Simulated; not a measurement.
CrN:
```cif
data_CrN
_chemical_formula_sum 'Cr1 N1'
_space_group_name_H-M_alt 'P-6m2'
_space_group_IT_number 187
_space_group_name_Hall 'P -6 2'
_cell_length_a 2.64694
_cell_length_b 2.64694
_cell_length_c 2.56968
_cell_angle_alpha 90.000
_cell_angle_beta 90.000
_cell_angle_gamma 120.000
loop_
_atom_site_label
_atom_site_type_symbol
_atom_site_symmetry_multiplicity
_atom_site_Wyckoff_symbol
_atom_site_fract_x
_atom_site_fract_y
_atom_site_fract_z
_atom_site_occupancy
Cr1 Cr 1 f 0.66667 0.33333 0.50000 1
N1 N 1 c 0.33333 0.66667 0.00000 1
```

This is the PBEsol-relaxed structure.

Task: All from PBEsol (plane waves, PAW), unless another level is named. Give the electronic character.

Result: metallic (no gap).

Task: And the density of states at the Fermi level?

Result: 0.71 states/eV per atom (mean over ±0.08 eV).

Task: Next, the formation energy from the elements (no fitted shifts)?

Result: -721 meV/atom.

The first step of the workflow began from a Materials Project structure, measured or hypothetical; the Crystallography Open Database copy checked does not list it. COD files the formula under space group No. 225, so this cell is another polymorph or a model. Its standing as an ambient phase is unchecked. Symmetry was held in the PBEsol relaxation; of distortions, only those at the zone centre were tested. The workflow began spin-polarised and lost its moments. The cell computed holds one magnetic atom, so no antiferromagnetic order was within reach. The references are the lowest solids computed at this level, not always the standard phases (solids in place of the gases).

Potentials: the later of the program's two PAW sets.
